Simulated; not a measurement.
SiGeB and its competing phases

These are results of DFT PBE, scalar-relativistic, plane waves, PAW, not measurements. All cells share a 420 eV cutoff and Γ-centred k meshes spaced at most about 0.3 Å⁻¹ (about 0.25 or finer for metals, 2π included). No spin polarisation.

The zero of energy is the elements' standard structures at the same level; no fitted shifts are applied.

All energies are static (0 K, no zero-point motion).

The competitors are the elements and 5 reference phases of this chemical system (from databases or known types: Si7Ge, SiB3, SiB6, SiGe, SiGe2), relaxed at the same level; other known phases may be missing.

The candidate was reached from: random cell.

```
CELL_PARAMETERS angstrom
4.06772 0.00000 0.00000
-2.03386 3.52275 0.00000
0.00000 0.00000 5.83367
ATOMIC_POSITIONS crystal
Si 0.33333 0.66667 0.19324
Si 0.66667 0.33333 0.69324
Ge 0.00000 0.00000 0.99642
Ge 0.00000 0.00000 0.49642
B 0.33333 0.66667 0.54809
B 0.66667 0.33333 0.04809
```

Problem. Where does it stand against these competitors?

Solution. Not stable. Its formation energy is 0.827 eV/atom. The lowest competing mixture at this composition is this:

```tsv
phase	space group	source	share of atoms	ΔE_f (eV/atom)
Si	-	element	0.2222	-0.0007
Ge	-	element	0.3333	-0.0032
SiB3	Imma (No. 74)	Materials Project	0.4444	-0.040
```

The lowest database cells of Si (-0.0007) and Ge (-0.0032) lie slightly below the reference, hence the non-zero entries.

The mixture lies at -0.019 eV/atom, and the candidate lies 0.85 eV/atom above it. The candidate matches no cell in the subsets of the Crystallography Open Database and the Materials Project at hand. The margin is far too high for a likely synthesis.
